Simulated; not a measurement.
Clean, relaxed (100) surface of GdMg, space group Pm-3m (No. 221) (top face towards +c):

```xyz
4
Lattice="3.8340 0.0000 0.0000 0.0000 3.8340 0.0000 0.0000 0.0000 22.7510" Properties=species:S:1:pos:R:3 pbc="T T T"
Mg    1.9170    1.9170    8.5000
Gd    0.0000    0.0000   10.4170
Mg    1.9170    1.9170   12.3201
Gd    0.0000    0.0000   14.1712
```

Level of theory: DFT PBE, scalar-relativistic, plane waves, PAW. Plane waves to 420 eV, a k mesh through Γ of 8×8×1 on the computed 4-atom cell and Gaussian smearing (0.10 eV); collinear spin with starting moments 0.0 7.9 0.0 7.9 μB. A dipole correction removes the field between periodic images along c.

Several species are adsorbed on the top face in turn, one per 14.7 Å², with spin polarisation. E_ads counts from the clean slab and the free adsorbate (spin-polarised where open-shell); negative means bound. Each value is the lowest end among the sites tried, with the slab's lower part held and a dipole correction; heights count from the highest slab atom.

Q: Order them from strongest to weakest binding.
A. H2O
B. F (atom)
C. H (atom)

A: B (-6.74 eV), C (-2.89 eV), A (-0.66 eV).

Q: Where do they sit, and how do they change the surface?

A: 
```
adsorbate  sites tried  E_ads (eV)  closest contact with each bonded element  bonded neighbours  height (Å)  Δφ (eV)  Δp (e·Å)
 F (atom)            3       -6.74                               F–Gd 2.25 Å                  2        1.18    +0.34    -0.029
      H2O            3       -0.66                               O–Gd 2.51 Å                  1        2.49    -0.46    +0.038
 H (atom)            3       -2.89                               H–Gd 2.19 Å                  2        1.07    +0.23    -0.019
```

Adsorbates that don't bind, break up or rebuild the slab are left out.

Each end is a local minimum or symmetric point. The state reached may not be the lowest one. Spin-orbit coupling is left out, which matters for the bands of heavy elements. Without a Hubbard U the f levels lie too near the Fermi level, so gaps, band edges and the localisation of f electrons are unreliable. The CsCl structure is a prototype's; whether GdMg takes it wasn't checked. Semilocal functionals without U can misjudge the magnetic state of such a slab.

Counted from half a molecule instead of the free atom (electronic energies): F -5.57 eV, H -0.62 eV. For H2O another end within 0.05 eV changes the work function by -0.85 eV instead. For F (atom): the change of work function follows from the dipole (Helmholtz): Δφ = −(e/ε0)·Δp/A = −180.95 V·Å × (-0.029 e·Å) / 14.7 Å² = +0.36 eV, against +0.34 eV computed; strictly the dipole sets the difference between the two faces. The added dipole points into the slab (negative end outward), which raises the work function.

Wall-clock times, where recorded: PBE cell relaxation (2 runs, 2 atoms), 11 s each; PBE relaxation (11 runs, 4 to 7 atoms), 48 s to 12 min each. They ran on 4 to 8 threads of Arm Neoverse N1 or Arm Neoverse V2. Launch command of the longest: `dft run input.yaml --threads 8 --pin off --max-ram 14336MiB --backend cpu --events-out ev --progress --plain --runs-dir out`. Each time covers all that its run computed. The hosts were shared, and the program was a development build.
